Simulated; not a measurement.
With PBE in a plane-wave PAW code, BaMoO$_{3}$ in the cubic perovskite structure (Pm-3m) relaxes to a = 4.060 Å. Ba has 12 nearest neighbours from 2.87 Å (cuboctahedral); Mo has 6 nearest neighbours from 2.03 Å (octahedral). Against the elements it lies at -2.37 eV/atom, with no fitted shifts.

Electronic character: metallic (no gap). Gap from PBE with spin–orbit coupling: none (metallic).

An equation-of-state fit gives a bulk modulus of 177 GPa. The relaxed-ion elastic constants in GPa are C11 = 301, C12 = 115, C44 = 84.8. The elastic constants imply a Debye temperature near 497 K. The highest mode at Γ lies at 510 cm⁻¹. Bader charges are Ba +1.54, Mo +2.12, O -1.22 e.

The workflow started from a Materials Project entry (that database holds measured and hypothetical structures alike); the Crystallography Open Database copy checked does not list it. Its standing as an ambient phase is unchecked. The PBE relaxation kept the symmetry of its start; of distortions, only those at the zone centre were tested. The run is not spin-polarised. No Hubbard U is applied. As this level gives no gap, shear constants depend on the k-mesh and smearing (Fermi–Dirac, 0.1 eV here). As this level gives no gap, phonon frequencies hold no LO–TO term and depend on the k-mesh and smearing (Fermi–Dirac, 0.1 eV here). The references are the lowest solids computed at this level, not always the standard phases (solids in place of the gases). Scalar-relativistic: spin–orbit coupling is off unless named, which matters more the heavier the elements.

Potentials: the later of the program's two PAW sets.
